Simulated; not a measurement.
SnS in space group Pnma (No. 62; Sn on 4c, S on 4c) under volume change, plane-wave PAW HSE06, shape and atoms relaxed at each volume.

| V (Å³/atom) | E − E(relaxed) (meV/atom) | P (GPa) |
|---|---|---|
| 22.849 | [?] | [?] |
| 23.602 | 7.4 | 1.76 |
| 24.355 | [?] | [?] |
| 25.109 | 0.0 | 0.00 |
| 25.862 | 1.3 | -0.49 |
| 26.615 | 4.4 | -0.80 |
| 27.369 | 8.6 | -1.01 |

Problem. Complete the blanks.

Solution. 
- 24.355, E − E(relaxed) (meV/atom): 1.6
- 24.355, P (GPa): 0.74
- 22.849, E − E(relaxed) (meV/atom): 18.7
- 22.849, P (GPa): 3.15

Problem. What does a third-order Birch–Murnaghan fit give for V₀, B₀ and B′?

Solution. V₀ = 25.12 Å³/atom, B₀ = 20.2 GPa, B′ = 11.5.

The cell was relaxed with HSE06 under the symmetry of its start. The volume moved by 49 % from the start of the relaxation. Scalar-relativistic: spin–orbit coupling is off unless named, which matters more the heavier the elements.

Potentials: the later of the program's two PAW sets.
